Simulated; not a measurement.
An input:

Input:
```yaml
crystal:
  lattice:
    - [7.6546430758, 0.0, 0.0]
    - [-3.8273215379, 6.6291153606, 0.0]
    - [0.0, 0.0, 4.1643037211]
  atoms:
    - { symbol: Y, position: [0.5870609825, 0.0, 0.5] }
    - { symbol: Y, position: [0.4129390175, 0.4129390175, 0.5] }
    - { symbol: Y, position: [0.0, 0.5870609825, 0.5] }
    - { symbol: Ag, position: [0.3333333333, 0.6666666667, 0.0] }
    - { symbol: Ag, position: [0.6666666667, 0.3333333333, 0.0] }
    - { symbol: Ag, position: [0.0, 0.0, 0.5] }
    - { symbol: Mg, position: [0.2441600798, 0.0, 0.0] }
    - { symbol: Mg, position: [0.7558399202, 0.7558399202, 0.0] }
    - { symbol: Mg, position: [0.0, 0.2441600798, 0.0] }
kpoints:
  mp_grid: { grid: [6, 6, 10] }
  band_path:
    path:
      - [[0.0, 0.0, 0.0], [0.5, 0.0, 0.0], [0.3333333333, 0.3333333333, 0.0], [0.0, 0.0, 0.0], [0.0, 0.0, 0.5], [0.5, 0.0, 0.5], [0.3333333333, 0.3333333333, 0.5], [0.0, 0.0, 0.5]]  # Γ-M-K-Γ-A-L-H-A
      - [[0.5, 0.0, 0.5], [0.5, 0.0, 0.0]]  # L-M
      - [[0.3333333333, 0.3333333333, 0.5], [0.3333333333, 0.3333333333, 0.0]]  # H-K
    npoints: 12
hamiltonian:
  xc: r2scan
  pseudopotentials: { kind: paw }
scf:
  n_extra_bands: 18
  convergence: { dr2_threshold: 0.0000000001 }
  occupations: { method: gaussian, width: 0.1 }
checkpoint: { write: metal.run }
output:
  forces: true
  stress: true
  eigenvalues: true
  cutoff_correction: 700 eV
  dos:
    e_range: [-15.0, 12.0]
    de: 0.05
    nscf_kmesh: { grid: [10, 10, 15] }
    projected: { site_lists: { cell: [Ag, Mg, Y] } }
```

Question: How many symmetry operations and irreducible k-points will the run report?

Answer: 12 operations, 42 of 360 k-points.

Question: With a cutoff of 500 eV, how many plane waves at Γ?

Answer: 5343.

It took roughly 6 core-minutes on shared server cores.

Space group P-62m. The workflow started from an entry of the Crystallography Open Database (COD). Whether it is the stable phase at ambient conditions was not checked. Symmetry was held in the r²SCAN relaxation; whether a distortion lowers the energy is not shown. No spin polarisation was allowed.

Potentials: the later of the program's two PAW sets.

The program is a plane-wave DFT code.
